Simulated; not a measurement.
YTiGe in space group P4/nmm (No. 129; Y on 2c, Ge on 2c, Ti on 2a) under volume change, PBE in a plane-wave PAW code, shape and atoms relaxed at each volume.

```
V (Å³/atom)  E − E(relaxed) (meV/atom)  P (GPa)
-----------  -------------------------  -------
19.223                            55.0    10.06
19.857                            23.1     6.17
20.491                             [?]      [?]
21.124                             0.0     0.00
21.758                             [?]      [?]
22.392                            18.5    -4.42
23.025                            39.3    -6.06
```

Fill in the missing entries.


- 20.491, E − E(relaxed) (meV/atom): 5.5
- 20.491, P (GPa): 2.84
- 21.758, E − E(relaxed) (meV/atom): 4.9
- 21.758, P (GPa): -2.40

What does a third-order Birch–Murnaghan fit give for V₀, B₀ and B′?

V₀ = 21.13 Å³/atom, B₀ = 86.1 GPa, B′ = 4.6.

The workflow started from an entry of the Crystallography Open Database (COD), which files this formula under 2 space groups. Whether it is the stable phase at ambient conditions was not checked. The cell was relaxed with PBE under the symmetry of its start; whether a distortion lowers the energy is not shown. No spin polarisation was allowed.

Potentials: the later of the program's two PAW sets.
